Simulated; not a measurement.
LaOF:
```cif
data_F2La2O2
_chemical_formula_sum 'La2 O2 F2'
_space_group_name_H-M_alt 'P4/nmm :1'
_space_group_IT_number 129
_space_group_name_Hall 'P 4ab 2ab -1ab'
_cell_length_a 4.04006
_cell_length_b 4.04006
_cell_length_c 5.77792
_cell_angle_alpha 90.000
_cell_angle_beta 90.000
_cell_angle_gamma 90.000
loop_
_space_group_symop_operation_xyz
  'x, y, z'
  '-y+1/2, x+1/2, z'
  '-x, -y, z'
  'y+1/2, -x+1/2, z'
  'x+1/2, -y+1/2, -z'
  '-y, -x, -z'
  '-x+1/2, y+1/2, -z'
  'y, x, -z'
  '-x+1/2, -y+1/2, -z'
  'y, -x, -z'
  'x+1/2, y+1/2, -z'
  '-y, x, -z'
  '-x, y, z'
  'y+1/2, x+1/2, z'
  'x, -y, z'
  '-y+1/2, -x+1/2, z'
loop_
_atom_site_label
_atom_site_type_symbol
_atom_site_symmetry_multiplicity
_atom_site_Wyckoff_symbol
_atom_site_fract_x
_atom_site_fract_y
_atom_site_fract_z
_atom_site_occupancy
La1 La 2 c 0.00000 0.50000 0.28390 1
O1 O 2 b 0.50000 0.50000 0.50000 1
F1 F 2 a 0.00000 0.00000 0.00000 1
```

Relaxed at zero pressure with PBEsol in a plane-wave PAW code.

Question: The volume is lowered by 6 % and shape and atoms relax at that volume. What pressure results, and how do the axes share the change?

Answer: 8.3 GPa; a -1.9 %, b -1.9 %, c -2.2 %; the energy rises by 23 meV/atom.

Question: The gap sampled on the k-mesh is 4.62 eV before. And after?

Answer: 4.70 eV.

Question: Give the new structure.

Answer: 
Space group P4/nmm, origin choice 1 (No. 129); a = b = 3.962 Å, c = 5.649 Å, α = β = γ = 90.00°

```tsv
atom	site	symmetry	x	y	z
La	2c	4mm	0.0000	0.5000	0.2804
O	2b	-4m2	0.5000	0.5000	0.5000
F	2a	-4m2	0.0000	0.0000	0.0000
```

The phase is kept; no other phase was compared at this pressure.

The workflow started from a Materials Project entry (that database holds measured and hypothetical structures alike); the Crystallography Open Database copy checked does not list it. COD files the formula under space group No. 166, so this cell is another polymorph or a model. Whether it is the stable phase at ambient conditions was not checked. Symmetry was held in the PBEsol relaxation; its stability against distortions is not shown here. Scalar-relativistic: spin–orbit coupling is off unless named, which matters more the heavier the elements.

Potentials: the later of the program's two PAW sets.
